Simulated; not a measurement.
PtS:
```cif
data_Pt2S2
_chemical_formula_sum 'Pt2 S2'
_space_group_name_H-M_alt 'P42/mmc'
_space_group_IT_number 131
_space_group_name_Hall '-P 4c 2'
_cell_length_a 3.49561
_cell_length_b 3.49561
_cell_length_c 6.11118
_cell_angle_alpha 90.000
_cell_angle_beta 90.000
_cell_angle_gamma 90.000
loop_
_atom_site_label
_atom_site_type_symbol
_atom_site_symmetry_multiplicity
_atom_site_Wyckoff_symbol
_atom_site_fract_x
_atom_site_fract_y
_atom_site_fract_z
_atom_site_occupancy
Pt1 Pt 2 c 0.00000 0.50000 0.00000 1
S1 S 2 e 0.00000 0.00000 0.25000 1
```

Relaxed at zero pressure with DFT-r²SCAN with PAW potentials.

**Question.** The volume is lowered by 6 % and shape and atoms relax at that volume. What pressure results, and how do the axes share the change?

**Answer.** 9.5 GPa; a -3.0 %, b -3.0 %, c -0.1 %; the energy rises by 32 meV/atom.

**Question.** The gap sampled on the k-mesh is 0.79 eV before. And after?

**Answer.** 0.94 eV.

**Question.** Give the new structure.

**Answer.** 
Space group P4₂/mmc (No. 131); a = b = 3.3903 Å, c = 6.1069 Å, α = β = γ = 90.00°

| atom | site | symmetry | x | y | z |
|---|---|---|---|---|---|
| Pt | 2c | mmm. | 0.0000 | 0.5000 | 0.0000 |
| S | 2e | -4m2 | 0.0000 | 0.0000 | 0.2500 |

The phase is kept; no other phase was compared at this pressure.

Space group P4_2/mmc. The first step of the workflow began from a Materials Project structure, measured or hypothetical; the Crystallography Open Database files this formula in space group No. 131, but the cells were not matched. Whether it is the stable phase at ambient conditions was not checked. The r²SCAN relaxation kept the symmetry of its start; whether a distortion lowers the energy is not shown. The run is not spin-polarised. Spin–orbit coupling is left out wherever it is not named.

Potentials: the later of the program's two PAW sets.
